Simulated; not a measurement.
Problem. FeH (rock salt, space group No. 225) is relaxed with PBE (plane waves, PAW). What lattice parameters of the conventional cell result?

Solution. a = 3.761 Å.

Problem. Is it a metal or does it have a gap at this level?

Solution. No gap at this level.

Space group Fm-3m (rock salt). The first step of the workflow began from a Materials Project structure, measured or hypothetical; the Crystallography Open Database copy checked does not list it. Whether it is the stable phase at ambient conditions was not checked. The PBE relaxation kept the symmetry of its start; its stability against distortions is not shown here. Magnetic state: ferromagnetic, chosen from 3 collinear starts compared on coarse meshes (ties went to the first, and starts can fall back to one state), not a proven ground state.

Potentials: the later of the program's two PAW sets.
